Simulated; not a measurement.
Method: PBEsol, scalar-relativistic; no spin polarisation; PAW, 600 eV, 6×6×4 k-mesh, Gaussian smearing of 0.05 eV. The datasets are the program's generated set soft_2.

A crystal of composition XS, relaxed at this level of theory, gives this pattern between 10° and 80°.

Cu Kα1 powder pattern (kinematic, no thermal factors).
2θ (°) (relative intensity): 22.61 (21), 22.96 (10), 25.64 (100), 32.44 (32), 40.34 (27), 41.59 (29), 46.16 (6), 46.73 (20), 46.92 (2), 48.41 (19), 52.16 (3), 52.69 (8), 59.33 (10), 62.94 (15), 63.56 (2), 63.86 (8), 64.78 (16), 67.94 (1), 68.38 (7), 72.03 (1), 73.33 (5), 74.19 (11), 76.75 (3), 77.88 (5), 78.30 (5)

Task: Which lattice and cell does the pattern come from?

Result: Hexagonal, space group P6_3/mmc (No. 194), a = 4.468 Å, b = 4.468 Å, c = 7.860 Å, α = 90.00°, β = 90.00°, γ = 120.00°. The line positions fix the lattice at most, not the space group, and lines under 1 % of the strongest aren't listed; this is the group of the computed cell.

A compound XS has these computed properties.

```json
{
 "Band gap": "2.03 eV",
 "Smallest direct gap": "2.09 eV",
 "Formation energy from the elements (0 K, uncorrected)": "-1.93 eV/atom",
 "Bulk modulus (Birch–Murnaghan)": "41 GPa",
 "Pressure derivative B0′": "4.2"
}
```

Sites: X on 2c, S on 2a.

Task: Which element is X?
A. Fr
B. Th
C. Ac
D. Ra

Result: D. X is Ra, so the compound is RaS.

This is a trial structure: the heavier alkaline earths' oxides and chalcogenides take the rock-salt structure.

Semilocal functionals underestimate band gaps, commonly by a third or more. No spin–orbit coupling, a notable omission for heavy elements.

Wall times with 4 atoms in the input, where recorded: PBEsol fixed-volume relaxation (4 runs), 12 to 17 s each; PBEsol single point, 27 s. They ran on 4 threads (processor not recorded). Each time covers all that its run computed. The program was a development build.
